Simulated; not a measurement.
```
GaN
1.0
    5.57131     0.00000     0.00000
    0.00000     5.57131     0.00000
    0.00000     0.00000     5.57131
Ga N
6 6
Direct
  0.25000   0.00000   0.50000
  0.50000   0.25000   0.00000
  0.50000   0.75000   0.00000
  0.75000   0.00000   0.50000
  0.00000   0.50000   0.75000
  0.00000   0.50000   0.25000
  0.25000   0.50000   0.00000
  0.00000   0.25000   0.50000
  0.00000   0.75000   0.50000
  0.75000   0.50000   0.00000
  0.50000   0.00000   0.75000
  0.50000   0.00000   0.25000
```

Task: Compute the reciprocal basis b1, b2, b3 (a_i·b_j = 2π δ_ij).

Result: rows in 1/Å:
```
1.1278  0.0000  0.0000
0.0000  1.1278  0.0000
0.0000  0.0000  1.1278
```

Zone volume 1.434 Å⁻³.

Task: Reduce the Γ-centred 8×8×8 Monkhorst–Pack mesh by symmetry and time reversal: how many points are left?

Result: 35 of 512.

Task: Which high-symmetry points and path would a band plot use?

Result: This is not unique; one that fits is the path of Hinuma et al. (seekpath, lattice type cP2): Γ–X, X–M, M–Γ, Γ–R, R–X, R–M.

```json
[
 {"point": "Γ", "k1": "0.0000", "k2": "0.0000", "k3": "0.0000"},
 {"point": "X", "k1": "0.0000", "k2": "0.5000", "k3": "0.0000"},
 {"point": "M", "k1": "0.5000", "k2": "0.5000", "k3": "0.0000"},
 {"point": "R", "k1": "0.5000", "k2": "0.5000", "k3": "0.5000"}
]
```

The structure was relaxed: PBE, not spin-polarised, no dispersion term. This is a model phase: the elements were set into a structure type, and it need not exist. (spglib and pymatgen; tolerance 0.01 Å.)
